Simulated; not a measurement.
# ThRh2: input and output

The input, for the program (plane waves, PAW):

```yaml
crystal:
  lattice:
    - [2.306332, 3.994683, 0.0]
    - [-2.306332, 3.994683, 0.0]
    - [0.0, 0.0, 5.828358]
  atoms:
    - { symbol: Rh, position: [0.0, 0.0, 0.0] }
    - { symbol: Rh, position: [0.0, 0.0, 0.5] }
    - { symbol: Th, position: [0.3333, 0.3334, 0.25] }
    - { symbol: Th, position: [0.6666, 0.6667, 0.75] }
    - { symbol: Rh, position: [0.3333, 0.3334, 0.75] }
    - { symbol: Rh, position: [0.6666, 0.6667, 0.25] }
  symmetry: { tolerance: 0.0003 }
kpoints:
  mp_grid: { grid: [9, 9, 6], shift: [0, 0, 0] }
  band_path:
    path:
      - [0.0, 0.0, 0.0]
      - [0.49999998, -8.0e-08, 0.0]
      - [0.66666659, 0.33333322, 0.0]
      - [0.0, 0.0, 0.0]
      - [0.0, 0.0, 0.5]
      - [0.49999998, -8.0e-08, 0.5]
      - [0.66666659, 0.33333322, 0.5]
      - [0.0, 0.0, 0.5]
    npoints: 7
magnetization:
  spin_polarized: false
scf:
  occupations: { method: fermi_dirac }
  lower_state_search: "off"
  max_iter: 200
hamiltonian:
  pseudopotentials: { kind: paw }
  xc: r2scan
basis:
  ecutwfc: 500
  fft_grid_basis: typed
output:
  forces: true
  stress: true
  eigenvalues: true
  bader: true
  populations: true
  elf: true
  write_potential: true
  volumetric_format: npy
  dos:
    e_range: [-12, 8]
    de: 0.05
    projected: { site_lists: { Rh: [Rh], Th: [Th] } }
checkpoint:
  read: saved_state
```

The saved state is an earlier solution for the same cell, perhaps on another mesh. 

Parts of the output:

```
Free energy (F): -52155.0639 eV
Harris-Foulkes:  -52155.0639 eV  (|F-HF|=4.21e-9)
Internal energy: -52155.0175 eV  (E = F + TS)
E sigma→0 (E₀):  -52155.0407 eV
Entropy (-TS):   -0.0465 eV (-7.748 meV/atom)
Fermi energy:    20.9655 eV
--- Forces (eV/Å), atoms counted from 1 ---
  atom   1  Rh     0.0000     0.0000     0.0000
  atom   2  Rh     0.0000     0.0000     0.0000
  atom   3  Th     0.0000     0.0000     0.0000
  atom   4  Th     0.0000     0.0000     0.0000
  atom   5  Rh     0.0000     0.0000     0.0000
  atom   6  Rh     0.0000     0.0000     0.0000
--- Stress (GPa, compression-positive) ---
       10.6629       0.0000       0.0000
        0.0000      10.6629       0.0000
        0.0000       0.0000       8.8251
  P = ⅓ Tr σ = 10.0503 GPa (100.503 kbar)
--- Löwdin populations: 6 sites ---
  site symbol       q [e]
     0     Rh     16.8951
     1     Rh     16.8951
     2     Th     12.1388
     3     Th     12.1388
     4     Rh     16.8442
     5     Rh     16.8442
  spilling = 0.0027 (of n_electrons = 92.0000)
--- Bader charges: 6 sites ---
  site symbol  charge [e]  shift [e]
     0     Rh     -0.7399     0.0000
     1     Rh     -0.7400     0.0000
     2     Th      1.5976     0.0006
     3     Th      1.5976     0.0006
     4     Rh     -0.8576     0.0006
     5     Rh     -0.8576     0.0006
```

Origin: a database entry at a rescaled volume. Caveats: atoms or cell far from equilibrium.

The run behind this (6 atoms in its input) needed 1.7 min of wall time on one thread (processor not recorded). The program was a development build.
